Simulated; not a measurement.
CaS:
```
CELL_PARAMETERS angstrom
      0.00000     2.78200     2.78200
      2.78200     0.00000     2.78200
      2.78200     2.78200     0.00000
ATOMIC_POSITIONS crystal
  Ca 0.00000 0.00000 0.00000
  S  0.50000 0.50000 0.50000
```

Tensor components refer to the Cartesian frame of this cell.

### Question
Give the high-frequency dielectric tensor and the Born effective charge tensors of the independent atoms from DFPT, LDA in a plane-wave PAW code.

### Answer

ε∞:
```
5.40  0.00  0.00
0.00  5.40  0.00
0.00  0.00  5.40
```
Z* of atom 1 (Ca), rows: field, columns: displacement, in e:
```
2.35  0.00  0.00
0.00  2.35  0.00
0.00  0.00  2.35
```
Z* of atom 2 (S), rows: field, columns: displacement, in e:
```
-2.35   0.00   0.00
 0.00  -2.35   0.00
 0.00   0.00  -2.35
```

Space group Fm-3m (rock salt). The LDA relaxation kept the symmetry of its start; phonons on a q-mesh show no instability.

Potentials: the later of the program's two PAW sets.
